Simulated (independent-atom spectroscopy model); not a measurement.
**Li₃Cr₂FeO₆: electron backscattering and penetration**

Material: Li₃Cr₂FeO₆, density 4.118 g/cm³ (from a DFT-relaxed cell). Monte Carlo simulation with 6000 electron tracks, free-atom Dirac elastic cross sections and the Joy-Luo stopping power; no straggling, secondaries or channelling.

Beam tilt 0° from the normal.

| beam (keV) | backscatter coefficient | mean exit energy / beam energy | depth holding 99 % of tracks (nm) | median deposition depth (nm) | radius holding 90 % of exits (nm) |
| --- | --- | --- | --- | --- | --- |
| 3 | 0.19 | 0.63 | 93 | 33 | 50 |
| 20 | 0.18 | 0.63 | 2100 | 760 | 1300 |
| 30 | 0.18 | 0.61 | 4300 | 1500 | 2700 |

Run: 1.2 s of CPU time on 1 thread of Intel(R) Xeon(R) Processor @ 2.60GHz (shared host), peak memory 0.87 GiB.
